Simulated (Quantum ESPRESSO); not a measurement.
Field gradients of SrBrF from the PAW reconstruction of the field gradient on a scalar-relativistic PBE ground state (a modified build of Quantum ESPRESSO, JTH datasets). The input of pw.x:

```
&CONTROL
  calculation = 'scf'
  prefix = 'x'
  pseudo_dir = './pseudo'
  outdir = './out'
  tprnfor = .true.
/
&SYSTEM
  ibrav = 0
  nat = 6
  ntyp = 3
  ecutwfc = 45
  ecutrho = 180
  occupations = 'fixed'
  nbnd = 28
/
&ELECTRONS
  conv_thr = 1e-11
/
ATOMIC_SPECIES
Sr 87.620 Sr.GGA_PBE-JTH.UPF
Br 79.904 Br.GGA_PBE-JTH.UPF
F 18.998 F.GGA_PBE-JTH.UPF
CELL_PARAMETERS angstrom
    4.223930000000     0.000000000000     0.000000000000
    0.000000000000     4.223930000000     0.000000000000
    0.000000000000     0.000000000000     7.381590000000
ATOMIC_POSITIONS crystal
Sr     0.000000000000     0.500000000000     0.815100000000
Sr     0.500000000000     0.000000000000     0.184900000000
Br     0.500000000000     0.000000000000     0.654368886717
Br     0.000000000000     0.500000000000     0.345631113283
F      0.500000000000     0.500000000000     0.000000000000
F      0.000000000000     0.000000000000     0.000000000000
K_POINTS automatic
5 5 3 0 0 0
```
The cell was made here from a computed Materials Project entry: Br3 and its equivalents moved by 0.04 Å along (0.00, 0.00, 1.00), space group kept. The parent is SrBrF in P4/nmm; whether this form has been observed was not checked. Stability against distortions was not tested.

Vzz is the sum of three terms, each taken along its main axis: the smooth valence density, the ions (nucleus and frozen core) with the augmentation charges of all other spheres, and the all-electron minus smooth density in the atom's own sphere. The split hangs on the datasets.  Cores are frozen. Against all-electron runs on small test molecules, this scheme's |Vzz| missed by −5 % on Br. Sr had no test against all-electron runs.

```csv
site,smooth valence density,ions and other spheres,own sphere,Vzz (a.u.)
"Sr (atoms 1, 2)",0.076,-0.074,___,___
"Br (atoms 3, 4)",-0.073,0.065,___,___
```

Q: What belongs in the gaps?

A: 
- Sr (atoms 1, 2), own sphere: 0.276
- Sr (atoms 1, 2), Vzz (a.u.): 0.278
- Br (atoms 3, 4), own sphere: -0.356
- Br (atoms 3, 4), Vzz (a.u.): -0.364
